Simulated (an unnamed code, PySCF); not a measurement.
Problem. Find candidates with highest occupied level -10 to -6.4 eV (M06-2X/def2-TZVPD, PySCF); atomisation energy De 410 to 530 kJ/mol (CCSD(T)/CBS(def2-TZVPPD,def2-QZVPPD), the unnamed code); mean static polarisability 23 to 30 bohr³ (PBE0/def2-TZVPD, PySCF).

Solution. This is not unique; one that fits is 

```json
[
 {"substance": "ClLi (SMILES [Li][Cl])", "highest occupied level": "-8.46 eV", "atomisation energy De": "474.7 kJ/mol", "mean static polarisability": "26.5 bohr³", "conditions": "gas phase, geometry PBE0-D3(BJ)/def2-TZVPD; geometry B3LYP-D3(BJ)/def2-TZVP (unnamed code). Frozen core, no spin-orbit coupling"}
]
```

Stability and synthesis are not judged here.
